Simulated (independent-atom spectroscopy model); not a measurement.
X-ray reflectivity of WO₃ / GaN

Model calculation of the specular X-ray reflectivity by Parratt recursion with Névot-Croce roughness and Henke factors; no beam divergence or background; θ is the grazing angle of incidence, not 2θ. Photon energy 10000 eV; layers from the top.

```csv
layer,density (g/cm³),thickness (nm),roughness of its top (nm)
WO₃,7.12,18.4,0.31
GaN,6.15,substrate,0.5
```

```
θ (°)  log₁₀ R
 0.09    -0.01
 0.13    -0.02
 0.17    -0.03
 0.21    -0.05
 0.25    -0.10
 0.29    -0.58
 0.33    -1.17
 0.37    -1.46
 0.41    -1.65
 0.45    -1.92
 0.49    -2.15
 0.53    -2.26
 0.57    -2.37
 0.61    -2.56
 0.65    -2.73
 0.69    -2.82
 0.73    -2.88
 0.77    -3.00
 0.81    -3.16
 0.85    -3.26
 0.89    -3.31
 0.93    -3.37
 0.97    -3.49
 1.01    -3.62
 1.05    -3.68
 1.09    -3.71
 1.13    -3.78
 1.17    -3.90
 1.21    -4.00
 1.25    -4.03
 1.29    -4.07
 1.33    -4.15
 1.37    -4.26
 1.41    -4.33
 1.45    -4.36
 1.49    -4.40
 1.53    -4.49
 1.57    -4.58
 1.61    -4.63
 1.65    -4.66
```

The reflectivity stays below one half from 0.29° on. Away from its ends the grid shows no minima deeper than 0.02 in log₁₀ R, and log₁₀ R is -4.7 at 1.65°.
